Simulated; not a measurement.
YbGe2:
```yaml
crystal:
  lattice:
    - [0.00000, 3.33248, 3.33248]
    - [3.33248, 0.00000, 3.33248]
    - [3.33248, 3.33248, 0.00000]
  atoms:
    - { symbol: Yb, position: [0.00000, 0.00000, 0.00000] }
    - { symbol: Ge, position: [0.25000, 0.25000, 0.25000] }
    - { symbol: Ge, position: [0.75000, 0.75000, 0.75000] }
```

Relaxed with PBE. Special points in fractions of this cell's reciprocal vectors: Γ (0.000, 0.000, 0.000); X (0.500, 0.000, 0.500); U (0.625, 0.250, 0.625); K (0.375, 0.375, 0.750); L (0.500, 0.500, 0.500); W (0.500, 0.250, 0.750).

List the band energies nearest the Fermi level at these points for DFT-PBE with PAW potentials.

In eV from the Fermi level; about four levels below and three above (degenerate sets whole), none deeper than 8.9 eV; points with the same levels are listed once.

```
k                          below                     above
-  -----------------------------  ------------------------
Γ        -0.57 -0.57 -0.57 -0.48  2.77 2.77 3.07 3.07 3.07
X  -0.56 -0.56 -0.53 -0.47 -0.47            1.76 1.76 1.77
U  -0.56 -0.56 -0.54 -0.54 -0.46            0.88 1.74 3.07
L        -0.57 -0.56 -0.56 -0.56            0.52 0.56 0.56
W        -0.56 -0.56 -0.54 -0.54            0.01 0.01 1.88
```

Space group Fm-3m (fluorite). A made-up cell: these elements were put on the sites of a structure type; neither database checked (COD, Materials Project) lists it. Whether it is the stable phase at ambient conditions was not checked. The PBE relaxation kept the symmetry of its start; its stability against distortions is not shown here. The workflow began spin-polarised and lost its moments. The 4f shell is in the valence. No Hubbard U is applied. Scalar-relativistic: spin–orbit coupling is off unless named, which matters more the heavier the elements.

Potentials: the later of the program's two PAW sets.
